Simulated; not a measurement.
BeO (wurtzite, P6_3mc) at seven volumes, the unnamed program at the PBEsol level (PAW), shape and atoms relaxed at each. One row is withheld.

```
V (Å³/atom)  P (GPa)  gap on the k-mesh (eV)
-----------  -------  ----------------------
6.247          24.46                    8.53
6.453          15.11                    8.17
6.659           7.02                    7.83
6.865           0.01                    7.51
7.071          -6.08                    7.21
7.277              ?                       ?
7.482         -15.96                    6.65
```

Problem. Fit the shown pressures and predict the withheld one.

Solution. Third-order Birch–Murnaghan: P = (3/2)B₀(x^(7/2) − x^(5/2))[1 + (3/4)(B′ − 4)(x − 1)] with x = (V₀/V)^(2/3). Least squares on the six rows gives V₀ = 6.865 Å³/atom, B₀ = 217.6 GPa, B′ = 3.71. At V = 7.277, x = 0.9619 and P = -11.38 GPa. The run itself gave -11.37 GPa.

Problem. Do the same for the gap.

Solution. A parabola in y = ln(V/V₀) gives E_g = 7.51 + (-10.4)y + (4)y² eV; at y = 0.0583 that is 6.92 eV. The run gave 6.92 eV.

Symmetry was held in the PBEsol relaxation.

Potentials: the earlier of the program's two PAW sets. The files were generated under PBE; for other functionals the program regenerates the frozen cores, and for LDA and PBEsol the local potential too.
